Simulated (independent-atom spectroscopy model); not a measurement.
Model calculation of the angle-resolved photoelectron peak ratio of a uniform film on a substrate, with effective attenuation lengths from TPP-2M inelastic mean free paths (nominal band gaps) corrected for elastic scattering by the single-scattering albedo, Dirac-Hartree-Slater cross sections, magic-angle geometry in the dipole approximation. Angles are from the surface normal. Film HfN (13.03 g/cm³) on SrTiO₃ (5.12 g/cm³), photon energy 1486.7 eV, peaks Hf 4d5/2 (film) and O 1s (substrate).

Attenuation lengths: 1.49 nm for the film peak in the film, 1.19 nm for the substrate peak in the film and 1.58 nm in the substrate.

Question: The model is R = R∞·[1 − exp(−d/(L_f cos θ))]/exp(−d/(L_s cos θ)), with L_f and L_s the lengths of the film and substrate peaks in the film, and R∞ = 2.316 the ratio of the two bulk signals. How thick is the film?

| emission angle (°) | film/substrate ratio |
| --- | --- |
| 0 | 9.19 |
| 10 | 9.50 |
| 20 | 10.5 |
| 30 | 12.7 |
| 40 | 17.2 |
| 45 | 21.2 |
| 50 | 27.8 |
| 55 | 39.3 |

Answer: d = 2.0 nm. At normal emission 1 − exp(−d/L_f) = 0.738 and exp(−d/L_s) = 0.186, which gives R ≈ 9.19.
